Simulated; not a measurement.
## Is this PtSe structure a true minimum?

Computed with DFT PBE, scalar-relativistic, plane waves, PAW. Settings: cutoff 420 eV, Γ-centred mesh 18×18×18 on the computed 2-atom cell, Gaussian smearing of 0.10 eV; no spin polarisation.

The cell below (2 atoms, Fm-3m (No. 225)) is relaxed within its symmetry. It is a trial structure, and others of PtSe can lie lower.

```yaml
crystal:
  lattice:
    - [0.00000, 2.64511, 2.64511]
    - [2.64511, 0.00000, 2.64511]
    - [2.64511, 2.64511, 0.00000]
  atoms:
    - { symbol: Pt, position: [0.00000, 0.00000, 0.00000] }
    - { symbol: Se, position: [0.50000, 0.50000, 0.50000] }
```

For the test a repeat of it with 8 atoms was strained at random by about 1.5 %, the atoms were moved at random (σ = 0.15 Å), and all was relaxed without symmetry on a coarse k mesh with 0.1 eV smearing.

For metals, differences of a few meV/atom aren't resolved. Spin–orbit coupling is left out.

(1) What happens?

Results:

(1) It returns to Fm-3m (No. 225), within 1 meV/atom of the start's energy. So it is a local minimum, stable against the distortions that fit this cell and this draw; softer or longer ones aren't excluded.

Cost: 3 runs of about 10 core-minutes in all, on Arm Neoverse V1 (shared hosts).